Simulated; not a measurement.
# Calculated with an electronic-structure code: CeSb, settings compared

input.yaml:

```yaml
crystal:
  lattice:
    - [0.0, 2.978509, 2.978509]
    - [2.978509, 0.0, 2.978509]
    - [2.978509, 2.978509, 0.0]
  atoms:
    - { symbol: Ce, position: [0.0, 0.0, 0.0] }
    - { symbol: Sb, position: [0.5, 0.5, 0.5] }
  symmetry: { tolerance: 0.0003 }
kpoints:
  mp_grid: { grid: [5, 5, 5], shift: [0, 0, 0] }
magnetization:
  spin_polarized: false
scf:
  occupations: { method: fermi_dirac, width: 0.0436 }
hamiltonian:
  pseudopotentials: { kind: paw }
  xc: r2scan
basis:
  ecutwfc: 500
output:
  forces: true
  stress: true
  eigenvalues: true
```

Run with:

```bash
dft run input.yaml --threads 1 --pin off --max-ram 2560MiB --backend cpu --events-out ev --progress --plain --runs-dir out
```

Origin of the cell: a known structure type with other elements, at an estimated volume, so it need not be a known compound.

Output of this run (shortened):

```
SCF iter   1: F=—  HF=-13093.575186 eV  Δρ=1.37e-1  dr2=4.41e0  dr2_τ=3.44e-2
SCF iter   2: F=—  HF=-13091.271964 eV  Δρ=7.19e-2  dr2=1.08e0  dr2_τ=1.80e-1  defer=17
SCF iter   3: F=—  HF=-13090.881960 eV  Δρ=7.99e-3  dr2=2.00e-2  dr2_τ=5.08e-3  defer=15
SCF iter   4: F=—  HF=-13090.790892 eV  Δρ=3.89e-3  dr2=8.56e-3  dr2_τ=1.39e-4  defer=7
SCF iter   5: F=—  HF=-13090.783717 eV  Δρ=2.64e-3  dr2=2.80e-3  dr2_τ=1.03e-4  defer=7
[… 3 lines left out …]
SCF iter   9: F=—  HF=-13090.765985 eV  Δρ=4.97e-4  dr2=1.09e-4  dr2_τ=3.60e-6  defer=3
SCF iter  10: F=—  HF=-13090.764493 eV  Δρ=1.81e-4  dr2=1.73e-5  dr2_τ=2.40e-7  defer=2
SCF iter  11: F=—  HF=-13090.764307 eV  Δρ=1.89e-5  dr2=1.52e-7  dr2_τ=2.70e-8  defer=2
SCF iter  12: F=—  HF=-13090.764307 eV  Δρ=4.39e-6  dr2=4.37e-9  dr2_τ=4.01e-9  defer=2
SCF iter  13: F=-13090.764307 eV  HF=-13090.764307 eV  Δρ=1.03e-5  dr2=5.99e-8  dr2_τ=5.16e-11
SCF 1 converged in 13 iterations: F = -13090.764307 eV  dr2 = 5.99e-8
SCF converged after 13 iterations
Free energy (F): -13090.764307 eV
Harris-Foulkes:  -13090.764307 eV  (|F-HF|=5.65e-8)
Internal energy: -13090.739663 eV  (E = F + TS)
E sigma→0 (E₀):  -13090.751985 eV
Entropy (-TS):   -0.024644 eV (-12.322 meV/atom)
Fermi energy:    13.933593 eV
--- Per-component energies (eV) ---
  E_band       = -130.767636
  E_kinetic    = 591.823756
  E_local      = -1845.849636  (includes V_loc(G=0)·N_el)
  E_nonlocal   = 310.918035
  E_hartree    = 819.751563
  E_xc         = -353.258222
  E_vxc        = -389.530805  (∫ρ·V_xc dr)
  E_paw        = -10095.788875  (= ΣΔE_a)
  E_vpaw       = -459.606302  (= ΣTr[D̂ρ^β])
  E_aug_tail   = -0.000001  (compensation charges beyond the density's cutoff)
  E_vtau       = 21.976382  (kinetic-family band-sum trace: ∫τ·v_τ [+ j·A + Jᵃ·Aᵃ] dr)
  E_ewald      = -2518.924698
  E_core_change = 0.588414  (= ΣΔE_core)
  E_smearing   = -0.024644  (= −TS)
  Σ components = -13090.764307   (vs F -13090.764307, Δ=0.00e0)
--- Forces (eV/Å), atoms counted from 1 ---
  atom   1  Ce    -0.000000     0.000000     0.000000
  atom   2  Sb     0.000000    -0.000000     0.000000
  max |Σ_I F_I| component: 0.0 eV/Å
--- Stress (GPa, compression-positive) ---
       16.238662       0.000000      -0.000000
        0.000000      16.238662      -0.000000
       -0.000000       0.000000      16.238662
  P = ⅓ Tr σ = 16.2387 GPa (162.387 kbar)
```

The same input was run again with these changes:

1. `scf.algorithm` default → direct_min; `scf.mixing.algorithm` default → msr1; `scf.mixing.beta` default → 0.2; `hamiltonian.hubbard` default → { sites: [{ species: Ce, l: f, u_eff: 4.0 }], double_counting: amf }
2. `scf.eigensolver.kind` default → davidson; `scf.convergence.dr2_threshold` default → 1.0e-05
3. `basis.ecutrho_ratio` default → 8; `hamiltonian.hubbard` default → { sites: [{ species: Ce, l: f, u_eff: 3.0 }], double_counting: fll }
4. `scf.eigensolver.kind` default → davidson; `basis.precision` default → f64

```json
{"run": "base", "end": "converged", "SCF iterations": "13", "P (GPa)": "16.24", "max force component (eV/Å)": "0.000", "moment (μB)": "–", "ΔE(σ→0) (meV/atom)": "0"}
{"run": "1", "end": "converged", "SCF iterations": "10", "P (GPa)": "16.63", "max force component (eV/Å)": "0.000", "moment (μB)": "–", "ΔE(σ→0) (meV/atom)": "–"}
{"run": "2", "end": "converged", "SCF iterations": "13", "P (GPa)": "16.24", "max force component (eV/Å)": "0.000", "moment (μB)": "–", "ΔE(σ→0) (meV/atom)": "0.00"}
{"run": "3", "end": "converged", "SCF iterations": "17", "P (GPa)": "15.55", "max force component (eV/Å)": "0.000", "moment (μB)": "–", "ΔE(σ→0) (meV/atom)": "–"}
{"run": "4", "end": "converged", "SCF iterations": "14", "P (GPa)": "16.24", "max force component (eV/Å)": "0.000", "moment (μB)": "–", "ΔE(σ→0) (meV/atom)": "0.00"}
```

Energies are compared only where functional, datasets, charge and starting cell are the same.

Caveats of the base run: f shells without a U or exact exchange are poorly placed; no spin polarisation, so a magnetic state may lie lower; no spin-orbit coupling, though heavy elements are present; the k mesh is coarse if the cell is a metal.

Run 2: the SCF threshold is loose for forces.

The base run ran for 12 s on 1 thread of Arm Neoverse N1 (shared host), peak memory 0.43 GiB, from the program's own first density.
